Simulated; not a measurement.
Data:

TiSeS:
```yaml
crystal:
  lattice:
    - [3.48041, 0.00000, 0.00000]
    - [-1.74020, 3.01412, 0.00000]
    - [0.00000, 0.00000, 6.71533]
  atoms:
    - { symbol: Ti, position: [0.33333, 0.66667, 0.98582] }
    - { symbol: Se, position: [0.66667, 0.33333, 0.22727] }
    - { symbol: S, position: [0.00000, 0.00000, 0.78691] }
```

This is the PBE-relaxed structure.

Task: All from the unnamed program at the PBE level (PAW), unless another level is named. Predict the electronic character.

Result: metallic (no gap).

Task: And the formation energy from the elements (no fitted shifts)?

Result: -1.22 eV/atom.

Task: And the density of states at the Fermi level?

Result: 0.22 states/eV per atom (mean over ±0.08 eV).

Space group P3m1. The first step of the workflow began from a Materials Project structure, measured or hypothetical; the Crystallography Open Database copy checked does not list it. Whether it is the stable phase at ambient conditions was not checked. The cell was relaxed with PBE under the symmetry of its start; its stability against distortions is not shown here. The run is not spin-polarised. A crystal of weakly bound layers computed without a dispersion correction: the cell and the soft elastic constants depend strongly on that. The references are the lowest solids computed at this level, not always the standard phases. Spin–orbit coupling is left out wherever it is not named.

Potentials: the later of the program's two PAW sets.
